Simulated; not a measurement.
NbP (NbAs type, space group I4_1md)

```xyz
4
Lattice="-1.6735 1.6735 5.7134 1.6735 -1.6735 5.7134 1.6735 1.6735 -5.7134" Properties=species:S:1:pos:R:3 pbc="T T T"
Nb     0.0000     0.0000    11.4185
Nb     0.0000     1.6735     2.8484
P      0.0000     0.0000     4.7618
P      1.6735     0.0000     1.9051
```

This relaxed cell (volume V₀) is scaled evenly in all directions, its shape held. The atoms relax within the cell's symmetry.

These are PBE (plane waves to 420 eV, PAW, scalar-relativistic) values and carry that method's errors. k mesh 19×19×19 (Γ-centred), Fermi-Dirac smearing 0.05 eV. Energies are smeared free energies. Stress and pressure are positive under compression. With the shape held, the modulus is that of even scaling; a crystal free to change shape is softer. At this level the bands of NbP touch or barely overlap. NbP is run without spin polarisation. NbP was placed on the NbAs prototype, the structure that it is known to take. NbP was relaxed with its symmetry unable to fall. ΔE is measured from the relaxed starting cell. The last digit holds for this mesh only.

| V (Å³/atom) | ΔE (meV/atom) |
|---|---|
| 14.402 | 114.0 |
| 14.802 | withheld |
| 15.202 | 25.9 |
| 15.602 | 6.2 |
| 16.002 | 0.0 |
| 16.402 | 5.7 |
| 16.802 | 21.7 |
| 17.202 | 46.9 |
| 17.602 | 80.0 |

Fit a third-order Birch-Murnaghan form (E₀, V₀, B₀, B₀′ free) to the given rows and predict ΔE at V = 14.802.

Least squares on the 8 given rows: ΔE = E₀ + (9V₀B₀/16)·y²·[2 + (B₀′ − 4)y], y = (V₀/V)^(2/3) − 1, with V₀ = 16.002 Å³/atom, B₀ = 189.6 GPa (160.2 GPa = 1 eV/Å³; the term in eV is multiplied by 1000), B₀′ = 4.30, E₀ = 0.01 meV/atom; root-mean-square residual 0.02 meV/atom. At 14.802 the fit gives 61.1 meV/atom; the calculation gives 61.2 meV/atom, so the interpolation is off by -0.1 (-0.2 %). For the pressure the fit gives 17.5 GPa against the computed 17.5 GPa.

(Under strain, the slope of the energy per volume gives the stress and its curvature an elastic modulus.)
